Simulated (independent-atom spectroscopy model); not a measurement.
Calculated: specular X-ray reflectivity by Parratt recursion with Névot-Croce roughness and Henke factors; no beam divergence or background; θ is the grazing angle of incidence, not 2θ. Photon energy 8047.8 eV (λ = 1.5406 Å).

Question: A film of Ga₂O₃ lies on GaN (density 6.15 g/cm³, roughness 0.17 nm). What thickness, density and surface roughness give this curve?

```tsv
θ (°)	log₁₀ R
0.1	-0.01
0.15	-0.01
0.2	-0.01
0.25	-0.02
0.3	-0.04
0.35	-1.00
0.4	-1.10
0.45	-1.60
0.5	-1.93
0.55	-2.01
0.6	-2.21
0.65	-2.55
0.7	-2.75
0.75	-2.77
0.8	-2.89
0.85	-3.17
0.9	-3.43
0.95	-3.44
1	-3.47
1.05	-3.67
1.1	-3.99
1.15	-4.11
1.2	-4.04
1.25	-4.12
1.3	-4.41
1.35	-4.77
1.4	-4.71
1.45	-4.61
1.5	-4.77
1.55	-5.21
1.6	-5.52
1.65	-5.24
1.7	-5.18
1.75	-5.45
1.8	-6.17
1.85	-6.15
1.9	-5.72
1.95	-5.74
2	-6.17
2.05	-7.86
2.1	-6.52
2.15	-6.16
2.2	-6.28
2.25	-6.86
2.3	-7.66
2.35	-6.76
2.4	-6.57
2.45	-6.76
2.5	-7.26
2.55	-7.32
```

Answer: The curve was made with thickness 18.5 nm, density 5.56 g/cm³ and roughness 0.75 nm. In a fit the fringe spacing fixes the thickness, the fringe contrast the density (the film is lighter than the substrate, whose critical angle can dominate), and the decay at high angle the roughness. Three successive clear minima on this grid, from 1.8° to 2.3°, give λ/(2Δsin θ) ≈ 18 nm without a refraction correction.
